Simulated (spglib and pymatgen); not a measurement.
Film: InS, Pnnm (No. 58), a = 4.7070 Å, b = 10.6511 Å, c = 3.9549 Å, α = β = γ = 90.00°.

Substrate: GaAs, F-43m (No. 216), a = b = c = 5.7502 Å, α = β = γ = 90.00°; face (110).

Task: How well do low-index faces of InS match GaAs (110)? Give a small common cell within about 3 % in length and 1 % in angle.

Result: Several could match; the one computed here: lattice matching after Zur and McGill, cells up to 250 Å², about 3 % in length and 1 % in angle, strain as put on the film; geometry alone, chemistry at the interface ignored.

```csv
film face,film meshes,substrate meshes,area (Å²),side 1 (Å),side 2 (Å),angle (°),strain 1 (%),strain 2 (%)
(100),5,9,210.4,4.07,51.75,90.0,+2.8,-2.8
(010),5,4,93.5,4.07,23.00,90.0,+2.8,-2.3
(001),none,–,–,–,–,–,–,–
(110),1,2,46.8,4.07,11.50,90.0,+2.8,-1.2
```

GaAs: Coordinates from mp-2534 of the Materials Project (computed, not measured).

Structure: Materials Project mp-19795, relaxed with DFT. By spglib and pymatgen, symprec 0.01 Å.
